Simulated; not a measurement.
AgI:
```xyz
2
Lattice="0.0000 3.1740 3.1740 3.1740 0.0000 3.1740 3.1740 3.1740 0.0000" Properties=species:S:1:pos:R:3 pbc="T T T"
Ag     0.0000     0.0000     0.0000
I      1.5870     1.5870     1.5870
```

Cartesian axes are those of the cell as given.

Give the high-frequency dielectric tensor and the Born effective charge tensors of the independent atoms from DFPT, plane-wave PAW LDA.


ε∞:
```
5.93  0.00  0.00
0.00  5.93  0.00
0.00  0.00  5.93
```
Z* of atom 1 (Ag), rows: field, columns: displacement, in e:
```
1.18  0.00  0.00
0.00  1.18  0.00
0.00  0.00  1.18
```
Z* of atom 2 (I), rows: field, columns: displacement, in e:
```
-1.18   0.00   0.00
 0.00  -1.18   0.00
 0.00   0.00  -1.18
```

Space group F-43m (zinc blende). The LDA relaxation kept the symmetry of its start. The run is not spin-polarised. Spin–orbit coupling is left out wherever it is not named.

Potentials: the earlier of the program's two PAW sets. The files were generated under PBE; for other functionals the program regenerates the frozen cores, and for LDA and PBEsol the local potential too.
